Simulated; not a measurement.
BPd3 and its competing phases

The calculation used DFT PBE, scalar-relativistic, plane waves, PAW. Settings: cutoff 420 eV, Γ-centred meshes spaced at most about 0.3 Å⁻¹, and about 0.25 Å⁻¹ or finer for metals (2π included), Gaussian smearing. No spin polarisation.

Energies over the elements count from the elements' standard structures at the same level, with no fitted energy shifts.

Temperature and zero-point effects are left out.

The competitors are the elements and 7 reference phases of this chemical system (from databases or known types: B2Pd5, B3Pd16, BPd2, BPd3, BPd4, BPd5, BPd6), relaxed at the same level; other known phases may be missing.

The candidate was reached from: Li3N type (P6/mmm).

```cif
data_structure
_symmetry_space_group_name_H-M 'P 1'
_symmetry_Int_Tables_number 1
_cell_length_a 4.2665
_cell_length_b 4.2665
_cell_length_c 4.0024
_cell_angle_alpha 90.000
_cell_angle_beta 90.000
_cell_angle_gamma 120.000
_cell_volume 63.10
loop_
_atom_site_label
_atom_site_type_symbol
_atom_site_fract_x
_atom_site_fract_y
_atom_site_fract_z
_atom_site_occupancy
B1 B 0.00000 0.00000 0.00000 1
Pd1 Pd 0.00000 0.00000 0.50000 1
Pd2 Pd 0.33333 0.66667 0.00000 1
Pd3 Pd 0.66667 0.33333 0.00000 1
```

Question: Is it stable, and against what?

Answer: Not the lowest form: another structure of the same formula lies lower. Its formation energy is 0.366 eV/atom. The lowest competing phase at this composition is this:

```
phase    space group  source  share of atoms  ΔE_f (eV/atom)
 BPd3  Pnma (No. 62)     COD          1.0000          -0.262
```

The candidate lies 0.63 eV/atom above this phase. The candidate matches no cell in the subsets of the Crystallography Open Database and the Materials Project at hand. A phase this far over the hull is unlikely to be made.
